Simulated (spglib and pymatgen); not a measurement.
```yaml
crystal:
  lattice:
    - [4.09356, 0.00000, 0.00000]
    - [-2.04678, 3.54513, 0.00000]
    - [0.00000, 0.00000, 6.75412]
  atoms:
    - { symbol: Mg, position: [0.00000, 0.00000, 0.00000] }
    - { symbol: Al, position: [0.66667, 0.33333, 0.36759] }
    - { symbol: Al, position: [0.33333, 0.66667, 0.63241] }
    - { symbol: Ge, position: [0.66667, 0.33333, 0.75695] }
    - { symbol: Ge, position: [0.33333, 0.66667, 0.24305] }
```

Task: Compute the reciprocal basis b1, b2, b3 (a_i·b_j = 2π δ_ij).

Result: rows in 1/Å:
```
1.5349  0.8862  0.0000
0.0000  1.7723  0.0000
0.0000  0.0000  0.9303
```

Zone volume 2.531 Å⁻³.

Task: How many irreducible k-points remain of a Γ-centred 6×6×4 mesh, with time reversal?

Result: 24 of 144.

Structure: Materials Project mp-1232292, relaxed with DFT. (spglib and pymatgen; tolerance 0.01 Å.)
